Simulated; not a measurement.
# Band table of O (sc type)

```yaml
crystal:
  lattice:
    - [1.44551, 0.00000, 0.00000]
    - [0.00000, 1.44551, 0.00000]
    - [0.00000, 0.00000, 1.44551]
  atoms:
    - { symbol: O, position: [0.00000, 0.00000, 0.00000] }
```

The cell comes from a relaxation on PAW files under the same functional, begun from a prototype that needn't be the stable phase.

Level of theory: DFT with PBEsol, scalar-relativistic, in the program; a Γ-centred 16×16×16 k mesh, Fermi–Dirac smearing of 0.05 eV, no spin polarisation. LAPW: all electrons, basis error target 1 meV/atom.

This run: volume at 0.4 of the series' base cell.

The structure type is held throughout; the real material can change phase at far lower pressure.

Path points, in fractions of the reciprocal vectors: Γ (0.000, 0.000, 0.000), X (0.000, 0.500, 0.000), M (0.500, 0.500, 0.000), R (0.500, 0.500, 0.500). The distance column jumps between branches of the path. Levels in eV from the Fermi level; bands 2 to 6, counted from the lowest band of the run. The gap is zero, the pressure 1196 GPa.

```
# k(1/Å) point b2 b3 b4 b5 b6
0.000 Γ -44.06 0.85 0.85 0.85 31.38
0.272 - -43.83 -0.45 0.98 0.98 31.63
0.543 - -43.15 -3.75 1.35 1.35 32.40
0.815 - -42.01 -8.02 1.92 1.92 32.47
1.087 - -40.43 -12.60 2.64 2.64 32.50
1.358 - -38.42 -17.14 3.40 3.40 32.51
1.630 - -36.00 -21.43 4.09 4.09 32.52
1.902 - -33.31 -25.29 4.57 4.57 32.51
2.173 X -31.39 -27.59 4.75 4.75 32.51
2.445 - -31.20 -27.37 3.89 4.85 31.21
2.717 - -30.60 -26.73 1.59 5.16 27.57
2.988 - -29.62 -25.69 -1.60 5.63 22.63
3.260 - -28.25 -24.31 -5.20 6.21 17.45
3.532 - -26.49 -22.71 -8.89 6.82 12.63
3.803 - -24.36 -21.10 -12.50 7.36 8.63
4.075 - -21.88 -19.81 -15.90 5.89 7.74
4.347 M -19.31 -19.31 -18.78 4.89 7.87
4.731 - -23.67 -18.83 -15.27 6.87 7.60
5.115 - -28.50 -17.42 -12.41 6.82 12.10
5.499 - -33.01 -15.11 -9.90 5.66 19.07
5.883 - -36.88 -11.99 -7.34 4.29 25.98
6.268 - -39.99 -8.22 -4.65 2.95 30.62
6.652 - -42.24 -4.17 -2.03 1.84 32.23
7.036 - -43.60 -0.66 0.04 1.11 32.25
7.420 Γ -44.06 0.85 0.85 0.85 31.38
7.891 - -43.37 -0.52 -0.52 0.53 32.54
8.361 - -41.33 -3.57 -3.57 -0.23 31.86
8.832 - -37.99 -6.79 -6.79 -1.06 28.98
9.302 - -33.43 -9.43 -9.43 -1.68 24.41
9.773 - -27.87 -11.24 -11.24 -2.05 19.85
10.244 - -21.73 -12.25 -12.25 -2.60 16.93
10.714 - -15.90 -12.67 -12.67 -4.10 17.08
11.185 R -12.77 -12.77 -12.77 -5.63 19.09
11.569 - -14.65 -13.48 -12.33 -4.42 17.15
11.953 - -18.24 -15.45 -11.02 -2.51 15.50
12.337 - -21.93 -18.22 -8.89 -0.79 15.83
12.721 - -25.21 -21.18 -6.05 0.78 17.95
13.106 - -27.87 -23.83 -2.70 2.24 21.43
13.490 - -29.82 -25.88 0.76 3.51 25.82
13.874 - -31.00 -27.16 3.60 4.42 30.26
14.258 X -31.39 -27.59 4.75 4.75 32.51
17.332 R -12.77 -12.77 -12.77 -5.63 19.09
17.603 - -13.28 -13.12 -13.12 -4.89 17.39
17.875 - -14.40 -14.04 -14.04 -3.11 14.43
18.147 - -15.62 -15.27 -15.27 -0.84 11.62
18.418 - -16.71 -16.55 -16.55 1.60 9.23
18.690 - -17.69 -17.69 -17.60 3.96 7.34
18.962 - -18.57 -18.57 -18.26 5.98 5.98
19.233 - -19.12 -19.12 -18.65 5.16 7.37
19.505 M -19.31 -19.31 -18.78 4.89 7.87
```

Cost: the run behind this took 3.2 s (wall time) on one thread of Intel Xeon 6975P-C (Granite Rapids), with a peak memory of 0.29 GiB. Command: `dft run input.yaml --threads 1 --pin off --max-ram 2048MiB --backend cpu --events-out ev --progress --plain --runs-dir out`. The host was shared with other jobs. The program was a development build.
